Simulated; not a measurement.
InSb (NiAs type, P6_3/mmc), plane-wave PAW PBEsol, all energies at zero smearing, with the estimated change up to a 700 eV cutoff added, with one set of potentials and settings (totals compare only within such a set). Cell of 4 atoms (2 In, 2 Sb): -23867.145 eV.

```csv
element,reference phase,E (eV/atom)
In,"I4/mmm, 1 atoms in the cell",-5525.4724
Sb,"R-3m, 2 atoms in the cell",-6408.1643
```

Formation energy per atom, worked out: (-23867.145 − 2×(-5525.4724) − 2×(-6408.1643))/4 = 0.032 eV/atom (3 kJ per mol of atoms), at 0 K, without zero-point energy or fitted corrections.

The start of the workflow was typed in or built on a structure type; neither database checked (COD, Materials Project) lists it. It is not the phase usual at ambient conditions (space group No. 216). The cell was relaxed with PBEsol under the symmetry of its start; of distortions, only those at the zone centre were tested. The references are the lowest solids computed at this level, not always the standard phases. Spin–orbit coupling is left out wherever it is not named.

Potentials: the earlier of the program's two PAW sets. The files were generated under PBE; for other functionals the program regenerates the frozen cores, and for LDA and PBEsol the local potential too.
